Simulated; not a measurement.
Level of theory: DFT PBE, scalar-relativistic, plane waves, PAW. Settings of the last relaxation (4-atom cell): 420 eV, 18×18×6 k points, Gaussian smearing of 0.10 eV, no spin polarisation.

Energies over the elements count from the elements' standard structures at the same level, with no fitted energy shifts.

Question: Find a candidate trigonal metal made of Li and Pd, with a formation energy near −0.22 eV/atom and about 16 Å³ per atom, in a cell of 4 atoms.

Answer: Li₃Pd, space group P-3m1 (No. 164). Around Li on a site of symmetry 3m lie 3 Pd at 2.60 Å, 6 Li at 2.88 Å and 3 Li at 3.10 Å; around Li on a site of symmetry -3m lie 6 Li at 2.88 Å and 6 Li at 3.10 Å; around Pd lie 6 Li at 2.60 Å and 6 Pd at 2.88 Å.

```xyz
4
Lattice="2.8755 0.0000 0.0000 -1.4377 2.4902 0.0000 0.0000 0.0000 9.2145" Properties=species:S:1:pos:R:3 pbc="T T T"
Li    1.4377    0.8301    7.2200
Li    0.0000    1.6601    1.9945
Li    0.0000    0.0000    4.6072
Pd    0.0000    0.0000    0.0000
```

- Volume per atom: 16.50 Å³
- Density: 3.20 g/cm³
- Energy over the elements: −0.22 eV/atom
- Gap on the 18×18×6 mesh of the 4-atom cell: 0 eV (a metal)

It was reached by relaxing an invented guess, and it needn't be the stable form of this composition. Other answers may fit too; this one was computed.

A later test with randomly moved atoms came back to the same energy, though modes that don't fit the test's cell weren't probed.

Wall time of the runs with 4 atoms in the input, where recorded: PBE single point, 1.9 s; PBE cell relaxation (3 runs), 6.8 to 54 s each. They ran on one thread of Intel Xeon Platinum 8259CL (Skylake/Cascade Lake). Launch command: `dft run input.yaml --threads 1 --pin off --max-ram 2048MiB --backend cpu --events-out ev --progress --plain --runs-dir out`. This isn't a like-for-like benchmark. The hosts were shared, so the times are rough. The program was a development build.
